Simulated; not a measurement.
**Property card for two-dimensional CdGaInO₄**

CdGaInO4:
```yaml
crystal:
  lattice:
    - [3.35312, 0.00000, 0.00000]
    - [-1.67656, 2.90389, 0.00000]
    - [0.00000, 0.00000, 41.00000]
  atoms:
    - { symbol: O, position: [0.00000, 0.00000, 0.59008] }
    - { symbol: Ga, position: [0.33333, 0.66667, 0.42057] }
    - { symbol: O, position: [0.33333, 0.66667, 0.46535] }
    - { symbol: Cd, position: [0.66667, 0.33333, 0.57592] }
    - { symbol: O, position: [0.66667, 0.33333, 0.51681] }
    - { symbol: In, position: [0.00000, 0.00000, 0.49506] }
    - { symbol: O, position: [0.00000, 0.00000, 0.40992] }
```
Free-standing layer in the xy plane with vacuum along z and no interaction between images.

Method: DFT-r²SCAN+D4 with PAW potentials. Lattice and atoms are relaxed at this level; other levels are named.

Structure:

- In-plane lattice: a = 3.353 Å
- Distance between the outermost nuclei: 7.39 Å

Electronic structure:

- Electronic character = metallic
- Work function = 7.04 from the upper, 3.80 eV from the lower vacuum level
- Step of the vacuum level across the layer = 3.24 eV

Charges:

Bader charges: O -1.32 to -1.08, Ga +1.79, Cd +1.25, In +1.94 e

Space group P3m1 (InGaZnO4 single slab-type). The layer was typed in or built on a layer type; whether it exists free-standing was not checked. The cell was relaxed with r²SCAN+D4 under the symmetry of its start; its stability against distortions is not shown here.

Potentials: the later of the program's two PAW sets.
